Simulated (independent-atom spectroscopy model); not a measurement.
Simulated without chemical shifts from Dirac-Slater cross sections, dipole angular factors and TPP-2M paths; analyser transmission is flat. The TPP-2M gap parameter is set to 0, which shortens the paths if the solid is an insulator. Listed are full shells bound by more than 14 eV, with kinetic energy above 150 eV and area above 1 % of the strongest (a doublet is listed only if both partners pass the cuts on binding and kinetic energy, and then whole if its stronger partner passes 1 %); Auger lines and the 2s levels of N, O and F are left out, and shallow levels are bands in real solids. Conditions: photon energy 1486.7 eV, 60° between source and analyser; density 5.264 g/cm³.

Q: Every element of the compound shows at least one peak. Which elements are present, and in what ratio?

```
binding energy (eV)  relative intensity
               32.6                20.5
               58.7                12.3
              284.2                 5.6
              401.6                28.4
              453.8               100.0
              460.2                51.4
              560.9                61.3
```

In this model the signal per atom, relative to the largest, is 1.00 for the peak at 453.8, 0.226 for the peak at 284.2, 0.379 for the peak at 401.6.

A: Ti₄CN₃. Assignments: 32.6 Ti 3p, 58.7 Ti 3s, 284.2 C 1s, 401.6 N 1s, 453.8 Ti 2p3/2, 460.2 Ti 2p1/2, 560.9 Ti 2s. Intensity over signal per atom gives Ti 100.0/1.00 ≈ 100, C 5.6/0.226 ≈ 25, N 28.4/0.379 ≈ 75, in the ratio 4 : 1 : 3.
